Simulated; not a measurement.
A starting guess for Mg:

```yaml
crystal:
  lattice:
    - [3.20930, 0.00000, 0.00000]
    - [-1.60465, 2.77934, 0.00000]
    - [0.00000, 0.00000, 5.21060]
  atoms:
    - { symbol: Mg, position: [0.33333, 0.66667, 0.25000] }
    - { symbol: Mg, position: [0.66667, 0.33333, 0.75000] }
```

Question: What pressure does plane-wave PAW LDA find here?

Answer: -2.5 GPa.

Question: Cell and atoms are relaxed under the start's symmetry. What changes?

Answer: The volume shrinks by 7.1 % and the energy changes by -15 meV/atom; space group P6_3/mmc. Structure at the end of this first relaxation, on a coarse k-mesh:
```yaml
crystal:
  lattice:
    - [3.14935, 0.00000, 0.00000]
    - [-1.57467, 2.72742, 0.00000]
    - [0.00000, 0.00000, 5.02836]
  atoms:
    - { symbol: Mg, position: [0.33333, 0.66667, 0.25000] }
    - { symbol: Mg, position: [0.66667, 0.33333, 0.75000] }
```

Symmetry was held in the LDA relaxation.

Potentials: the earlier of the program's two PAW sets. The files were generated under PBE; for other functionals the program regenerates the frozen cores, and for LDA and PBEsol the local potential too.
